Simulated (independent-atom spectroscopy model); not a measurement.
Peak areas are calculated for a homogeneous solid (computed cross sections, dipole angular factors, TPP-2M paths, tabulated binding energies of the elements, no chemical shifts). The TPP-2M gap parameter is set to 0, which shortens the paths if the solid is an insulator. Listed are full shells bound by more than 14 eV, with kinetic energy above 150 eV and area above 1 % of the strongest (a doublet is listed only if both partners pass the cuts on binding and kinetic energy, and then whole if its stronger partner passes 1 %); Auger lines and the 2s levels of N, O and F are left out, and shallow levels are bands in real solids. Conditions: photon energy 1486.7 eV, 54.7° between source and analyser; density 5.625 g/cm³.

Question: Which composition gives this spectrum?

| binding energy (eV) | relative intensity |
| --- | --- |
| 14.8 | 2.5 |
| 17.0 | 1.3 |
| 30.3 | 1.3 |
| 75.1 | 19.7 |
| 77.3 | 10.2 |
| 89.9 | 20.6 |
| 92.6 | 14.3 |
| 122.5 | 11.3 |
| 162.5 | 12.6 |
| 163.6 | 6.4 |
| 178.6 | 15.5 |
| 192.0 | 7.5 |
| 230.9 | 15.9 |
| 253.5 | 6.1 |
| 780.5 | 90.8 |
| 795.7 | 61.8 |
| 932.7 | 100.0 |
| 952.3 | 50.3 |
| 1063.0 | 29.9 |
| 1096.7 | 26.5 |
| 1137.0 | 12.1 |
| 1293.0 | 6.2 |

In this model the signal per atom, relative to the largest, is 1.00 for the peak at 780.5, 0.551 for the peak at 932.7, 0.0876 for the peak at 230.9.

A. BaCuS₂
B. BaCu₄S₃
C. Ba₂Cu₄S
D. BaCu₂S₂

Answer: D. Assignments: 14.8 Ba 5p3/2, 17.0 Ba 5p1/2, 30.3 Ba 5s, 75.1 Cu 3p3/2, 77.3 Cu 3p1/2, 89.9 Ba 4d5/2, 92.6 Ba 4d3/2, 122.5 Cu 3s, 162.5 S 2p3/2, 163.6 S 2p1/2, 178.6 Ba 4p3/2, 192.0 Ba 4p1/2, 230.9 S 2s, 253.5 Ba 4s, 780.5 Ba 3d5/2, 795.7 Ba 3d3/2, 932.7 Cu 2p3/2, 952.3 Cu 2p1/2, 1063.0 Ba 3p3/2, 1096.7 Cu 2s, 1137.0 Ba 3p1/2, 1293.0 Ba 3s. Intensity over signal per atom gives Ba 90.8/1.00 ≈ 91, Cu 100.0/0.551 ≈ 180, S 15.9/0.0876 ≈ 180, in the ratio 1 : 2 : 2.
